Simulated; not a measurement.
## YIn: strain energy, fitted

YIn, Pm-3m, a = 3.755 Å. The structure is a COD entry; whether it is the stable form wasn't checked. The program: r2SCAN, PAW, 500 eV, Γ-centred 14×14×14 mesh on 2 atoms, Gaussian smearing 0.10 eV; no spin polarisation. Series: uniaxial strain along a, with b, c and atoms relaxed; x is the strain in per cent. y is the free energy over the unstrained cell, V0 = 26.476 Å³/atom.

| x (%) | y (meV/atom) |
| --- | --- |
| -3.0 | ? |
| -2.0 | 0.57 |
| -1.0 | 0.11 |
| 0.0 | 0.00 |
| 1.0 | 0.08 |
| 2.0 | 0.32 |
| 3.0 | 0.79 |

Fit y = c2 x² + c3 x³ to the other rows, turn c2 into a modulus, and predict the missing energy.

Least squares on the rows shown. y = 0.1167 x² − 0.01056 x³. In eV per unit strain² c2 is 1.167; this is Young's modulus along the axis (E = ½ Y V0 ε²): 2 × 1.167 × 160.2 / (26.476) = 14.1 GPa. Energies this small carry numerical noise of a few hundredths of a meV. With a term in x⁴ added, the coefficient of x² becomes 0.09208, 21 % less, which shows how far this figure hangs on the form. At x = -3.0 the fit asked for gives 1.34 meV/atom. The run gave 1.56 meV/atom, so the fit is 0.22 meV/atom too low, 14 % of the span of the series, against an rms of 0.03 meV/atom on the fitted rows. The row lies outside the fitted range. With a term in x⁴ added, a fit to the same known rows predicts 1.64 meV/atom, so most of the miss is curvature that the known rows already hold.

Wall time of the runs with 2 atoms in the input, where recorded: r2SCAN single point, 15 s; r2SCAN cell relaxation (6 runs), 2.4 to 2.8 min each. They ran on one thread of Arm Neoverse V1. Launch command: `dft run input.yaml --threads 1 --pin off --max-ram 2560MiB --backend cpu --events-out ev --progress --plain --runs-dir out`. The times give a sense of scale, and aren't a controlled comparison. The hosts were shared, and the program was a development build.
